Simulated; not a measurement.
GeO2 (rutile), relaxed with LDA (plane waves, PAW): a = b = 4.3793 Å, c = 2.8645 Å, α = β = γ = 90.00°.

* **gap (eV)**: 1.91
* **ΔH_f (eV/atom)**: -1.83
* **B₀ by P(V) fit (GPa)**: 241
* **K_Hill (GPa)**: 252
* **G_Hill (GPa)**: 141
* **ε∞**: 4.32
* **ε0**: 13.2
* **highest Γ mode, no LO–TO term (cm⁻¹)**: 842
* **electron conductivity mass (mₑ)**: 0.26
* **Θ_D (K)**: 747

Task: The same phase is relaxed and computed with PBE in the same code. What are the cell and these values now?

Result: a = b = 4.487 Å, c = 2.905 Å, α = β = γ = 90.00°.

- gap (eV): 1.23
- ΔH_f (eV/atom): -1.57
- B₀ by P(V) fit (GPa): 188
- K_Hill (GPa): 203
- G_Hill (GPa): 123
- ε∞: 4.61
- ε0: 15.6
- highest Γ mode, no LO–TO term (cm⁻¹): 787
- electron conductivity mass (mₑ): 0.21
- Θ_D (K): 704

All cells were relaxed under the symmetry of their starts (and spin orders); stability against distortions was not tested throughout. Spin–orbit coupling is left out wherever it is not named.

Potentials: the later of the program's two PAW sets.

The program is a plane-wave DFT code.

Formation energies count from the lowest solids of the elements computed at the same level, not from gases.
